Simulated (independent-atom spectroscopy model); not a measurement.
# X-ray reflectivity of Sn / Pd / MgF₂ / MgO

Calculated: specular X-ray reflectivity by Parratt recursion with Névot-Croce roughness and Henke factors; no beam divergence or background; θ is the grazing angle of incidence, not 2θ. Photon energy 8047.8 eV; layers from the top.

| layer | density (g/cm³) | thickness (nm) | roughness of its top (nm) |
| --- | --- | --- | --- |
| Sn | 6.67 | 39.6 | 0.82 |
| Pd | 11.87 | 8.08 | 0.12 |
| MgF₂ | 2.8 | 28.7 | 0.7 |
| MgO | 3.58 | substrate | 0.79 |

```tsv
θ (°)	log₁₀ R
0.06	-0.02
0.07	-0.02
0.08	-0.02
0.09	-0.03
0.1	-0.03
0.11	-0.03
0.12	-0.04
0.13	-0.04
0.14	-0.04
0.15	-0.05
0.16	-0.05
0.17	-0.06
0.18	-0.06
0.19	-0.07
0.2	-0.07
0.21	-0.08
0.22	-0.08
0.23	-0.09
0.24	-0.10
0.25	-0.10
0.26	-0.11
0.27	-0.12
0.28	-0.14
0.29	-0.15
0.3	-0.17
0.31	-0.20
0.32	-0.23
0.33	-0.28
0.34	-0.37
0.35	-0.49
0.36	-0.60
0.37	-0.64
0.38	-0.79
0.39	-1.13
0.4	-1.27
0.41	-0.96
0.42	-0.84
0.43	-0.92
0.44	-1.26
0.45	-2.32
0.46	-1.86
0.47	-1.19
0.48	-1.00
0.49	-1.00
0.5	-1.18
0.51	-1.60
0.52	-2.60
0.53	-2.09
0.54	-1.51
0.55	-1.29
0.56	-1.26
0.57	-1.36
0.58	-1.64
0.59	-2.23
0.6	-3.43
0.61	-2.32
0.62	-1.92
0.63	-1.79
0.64	-1.81
0.65	-1.93
```

The reflectivity stays below one half from 0.34° on. Away from its ends the grid shows 4 minima deeper than 0.02 in log₁₀ R, and log₁₀ R is -1.9 at 0.65°.
